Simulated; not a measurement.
Formation energies at 0 K from PBE in a plane-wave PAW code, against the elements in the same set-up, with no fitted corrections:

```
phase                                       ΔH_f (eV/atom)
------------------------------------------  --------------
MgSc2, Cmcm (Mg on 4c, Sc on 4c, Sc on 4c)          -0.034
MgSc, CsCl type                                     -0.039
Mg3Sc, Cu3Au type                                   -0.033
```

**Question.** Is Mg3Sc, Cu3Au type stable against these phases and the elements?

**Answer.** The lowest competing mixture is 0.50 MgSc + 0.50 Mg (fractions of atoms) at -0.019 eV/atom, so it lies 14 meV/atom below it and is stable within this set. The full set behind this holds at least three quarters of the ordered compounds of these elements in the selection from the Crystallography Open Database that was checked; others could change the result.

Standing as an ambient phase not checked: Mg3Sc, Cu3Au type; MgSc2, Cmcm (Mg on 4c, Sc on 4c, Sc on 4c); MgSc, CsCl type. Began spin-polarised and lost the moments: MgSc2, Cmcm (Mg on 4c, Sc on 4c, Sc on 4c). All cells were relaxed under the symmetry of their starts (and spin orders); stability against distortions was not tested throughout. Rows with no word on spin ran without spin polarisation.

Potentials: the later of the program's two PAW sets.

Formation energies count from the lowest solids of the elements computed at the same level, not from gases.
